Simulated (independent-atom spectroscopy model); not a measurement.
## X-ray reflectivity of Pt / Al₂O₃

Calculated: specular X-ray reflectivity by Parratt recursion with Névot-Croce roughness and Henke factors; no beam divergence or background; θ is the grazing angle of incidence, not 2θ. Photon energy 8047.8 eV; layers from the top.

```
layer  density (g/cm³)  thickness (nm)  roughness of its top (nm)
   Pt               19            1.59                       0.53
Al₂O₃             3.95       substrate                       0.18
```

(θ (°), log₁₀ R): (0.100, -0.02), (0.150, -0.03), (0.200, -0.05), (0.250, -0.07), (0.300, -0.34), (0.350, -0.62), (0.400, -0.80), (0.450, -0.94), (0.500, -1.06), (0.550, -1.16), (0.600, -1.26), (0.650, -1.36), (0.700, -1.44), (0.750, -1.53), (0.800, -1.61), (0.850, -1.69), (0.900, -1.77), (0.950, -1.85), (1.000, -1.93), (1.050, -2.00), (1.100, -2.08), (1.150, -2.15), (1.200, -2.23), (1.250, -2.31), (1.300, -2.38), (1.350, -2.46), (1.400, -2.54), (1.450, -2.62), (1.500, -2.70), (1.550, -2.78), (1.600, -2.87), (1.650, -2.95), (1.700, -3.04), (1.750, -3.12), (1.800, -3.21), (1.850, -3.30), (1.900, -3.39), (1.950, -3.48), (2.000, -3.57), (2.050, -3.67), (2.100, -3.76), (2.150, -3.85), (2.200, -3.95), (2.250, -4.04), (2.300, -4.13), (2.350, -4.21), (2.400, -4.29), (2.450, -4.37), (2.500, -4.43), (2.550, -4.49)

The reflectivity stays below one half from 0.3° on. Away from its ends the grid shows no minima deeper than 0.02 in log₁₀ R, and log₁₀ R is -4.5 at 2.55°.
